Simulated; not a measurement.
# Computed properties of ErAg

ErAg:
```yaml
crystal:
  lattice:
    - [3.59473, 0.00000, 0.00000]
    - [0.00000, 3.59473, 0.00000]
    - [0.00000, 0.00000, 3.59473]
  atoms:
    - { symbol: Ag, position: [0.00000, 0.00000, 0.00000] }
    - { symbol: Er, position: [0.50000, 0.50000, 0.50000], spin: 2.8 }
```

Space group Pm-3m (No. 221), CsCl type; conventional cell a = b = c = 3.5947 Å, α = β = γ = 90.00°.

Method: r²SCAN in a plane-wave PAW code. Geometry: relaxed at this level of theory. Other levels are named where they apply.

Cell and energy:

| Property | Result |
|---|---|
| Volume per atom | 23.23 Å³ |
| Density | 9.84 g/cm³ |

Electronic structure:

| Quantity | Result |
|---|---|
| Electronic character | metallic (no gap) |
| Density of states at the Fermi level | 0.99 states/eV per atom (mean over ±0.08 eV) |

Magnetism:

| Item | Result |
|---|---|
| Magnetic order | ferromagnetic |
| Net spin moment | 1.43 μB per atom |

The workflow started from an entry of the Crystallography Open Database (COD). Its standing as an ambient phase is unchecked. The cell was relaxed with r²SCAN under the symmetry of its start; whether a distortion lowers the energy is not shown. Magnetic state: ferromagnetic, the only order run, not a proven ground state. The 4f shell is in the valence, and the state reached may lie above the lowest one. Other orbital occupations within this spin state were not tried. The moments are spin only: the large orbital moment of the Er 4f shell is left out, so they are not comparable with measured moments. No Hubbard U is applied. Scalar-relativistic: spin–orbit coupling is off unless named, which matters more the heavier the elements.

Potentials: the later of the program's two PAW sets.
